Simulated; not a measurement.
According to DFT-LDA with PAW potentials, AlCl$_{3}$ in the monoclinic phase (C2/m; Al on 4g, Cl on 4i, Cl on 8j) relaxes to a = 5.845 Å, b = 10.117 Å, c = 5.989 Å, β = 108.4°. Al has 6 nearest neighbours from 2.30 Å (octahedral); Cl on 4i has 2 nearest neighbours from 2.30 Å (bent); Cl on 8j has 2 nearest neighbours from 2.30 Å (bent). Against the elements it lies at -1.56 eV/atom, with no fitted shifts.

The Kohn–Sham gap is 4.91 eV (indirect). Electrons at the band edge weigh 0.66, 0.84, 1.3 mₑ (principal values). The hole mass is 0.87, 1.4, 2.7 mₑ (principal values).

An equation-of-state fit gives a bulk modulus of 184 kbar. The elastic constants imply a Debye temperature near 270 K. Born charges are Al +2.85, Cl -0.95 e. The phonon dispersion is stable (no imaginary branch). Without the LO–TO term the highest mode at Γ lies at 453 cm⁻¹.

The first step of the workflow began from a Materials Project structure, measured or hypothetical; the Crystallography Open Database files this formula in space group No. 12, but the cells were not matched. Its standing as an ambient phase is unchecked. Symmetry was held in the LDA relaxation. A crystal of weakly bound layers computed without a dispersion correction: the cell and the soft elastic constants depend strongly on that. The references are the lowest solids computed at this level, not always the standard phases (solids in place of the gases).

Potentials: the earlier of the program's two PAW sets. The files were generated under PBE; for other functionals the program regenerates the frozen cores, and for LDA and PBEsol the local potential too.
